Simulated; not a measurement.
EuZn2Ga2: what a change of basis.ecutrho_ratio, scf.max_iter does

All numbers are calculated (PBEsol, collinear spin, no spin-orbit coupling; PAW set soft_2, 420 eV, k-mesh 10×10×10), not measured. These are the settings of the reference run.

Cell:

```
CELL_PARAMETERS angstrom
-2.09315 2.09315 5.31986
2.09315 -2.09315 5.31986
2.09315 2.09315 -5.31986
ATOMIC_POSITIONS crystal
Eu 0.00000 0.00000 0.00000
Ga 0.75000 0.25000 0.50000
Ga 0.25000 0.75000 0.50000
Zn 0.61311 0.61311 0.00000
Zn 0.38689 0.38689 0.00000
```

The reference run of this cell is solved again as a single point with these keys changed:

| key | reference run | changed run |
| --- | --- | --- |
| basis.ecutrho_ratio | not typed | 0 |
| scf.max_iter | not typed | 60 |

**Question.** How far do the results move?

**Answer.** It is refused before the calculation starts. Message: Error: invalid value for `basis.ecutrho_ratio`: must be in [1, 1024]; got 0
